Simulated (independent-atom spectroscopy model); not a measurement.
## PdF₄: electron backscattering and penetration

Material: PdF₄, density 4.818 g/cm³ (from a cell in the Crystallography Open Database). Monte Carlo simulation with 6000 electron tracks, free-atom Dirac elastic cross sections and the Joy-Luo stopping power; no straggling, secondaries or channelling.

Input settings:

```yaml
task: "sem"
elements: ["Pd", "F"]
counts: [1, 4]
density: 4.818   # g/cm^3
beam_energy: [3, 20, 50]   # keV
tilt: 70   # deg
```

Beam tilt 70° from the normal.

```tsv
beam (keV)	backscatter coefficient	mean exit energy / beam energy	depth holding 99 % of tracks (nm)	median deposition depth (nm)	radius holding 90 % of exits (nm)
3	0.54	0.74	75	16	53
20	0.56	0.81	1600	410	1100
50	0.57	0.82	7800	2000	4800
```

Run: 1.1 s of CPU time on 1 thread of Intel(R) Xeon(R) Processor @ 2.60GHz (shared host), peak memory 0.87 GiB.
